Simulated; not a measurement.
Data:

AlN (rock salt, Fm-3m), a = b = c = 4.045 Å, α = β = γ = 90.00°; the cell used has 2 atoms.

This is the PBEsol-relaxed structure.

All from the unnamed program at the PBEsol level (PAW), unless another level is named. Estimate the HSE06 gap on the PBEsol cell.

6.02 eV.

And the electron effective mass?

0.33, 0.33, 0.58 mₑ (principal values).

And the hole effective mass, band 2 of 3 at the edge?

0.91 along [100], 0.91 along [110], 2.1 along [111] (mₑ).

Give the band gap.

4.55 eV (indirect).

Give the weight of the conduction-edge state by species (Voronoi cells).

Al 70 %, N 30 %.

Give the conduction-band minimum.

at X (3 equivalent valleys).

This is a known high-pressure phase of the composition, computed here at zero pressure and temperature. The cell was relaxed with PBEsol under the symmetry of its start; phonons on a q-mesh show no instability.

Potentials: the later of the program's two PAW sets.
